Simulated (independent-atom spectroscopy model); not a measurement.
# Neutron scattering length density of BaEr₂O₄

Material: BaEr₂O₄, density 8.363 g/cm³ (from a DFT-relaxed cell). Computed from tabulated neutron scattering lengths and cross sections; absorption goes as the wavelength, and magnetic scattering is left out. The compound holds a resonant absorber, so the scattering length and the 1/v rule are uncertain.

Wavelength 4.75 Å.

| Property | Result |
| --- | --- |
| Scattering length density | 4.12 × 10⁻⁶ Å⁻² |
| Absorption coefficient | 7.92 cm⁻¹ |
| Incoherent coefficient | 0.0221 cm⁻¹ |
| N × coherent cross section (no crystal structure) | 0.333 cm⁻¹ |
| 1/e length, absorption and incoherent | 1.26 mm |
| X-ray scattering length density at Cu Kα (rₑNΣf₁, Henke) | 54.1 × 10⁻⁶ Å⁻² |
